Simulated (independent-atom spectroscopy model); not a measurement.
Calculated: angle-resolved photoelectron peak ratio of a uniform film on a substrate, with effective attenuation lengths from TPP-2M inelastic mean free paths (nominal band gaps) corrected for elastic scattering by the single-scattering albedo, Dirac-Hartree-Slater cross sections, magic-angle geometry in the dipole approximation. Angles are from the surface normal. Film MoSe₂ (6.7 g/cm³) on MgO (3.58 g/cm³), photon energy 1486.7 eV, peaks Mo 3p3/2 (film) and Mg 1s (substrate).

Attenuation lengths: 1.66 nm for the film peak in the film, 0.474 nm for the substrate peak in the film and 0.545 nm in the substrate.

Task: The model is R = R∞·[1 − exp(−d/(L_f cos θ))]/exp(−d/(L_s cos θ)), with L_f and L_s the lengths of the film and substrate peaks in the film, and R∞ = 0.4734 the ratio of the two bulk signals. How thick is the film?

```tsv
emission angle (°)	film/substrate ratio
0	14.0
10	14.9
20	18.5
30	27.1
40	51.0
45	79.8
50	142
```

Result: d = 1.8 nm. At normal emission 1 − exp(−d/L_f) = 0.662 and exp(−d/L_s) = 0.0224, which gives R ≈ 14.0.
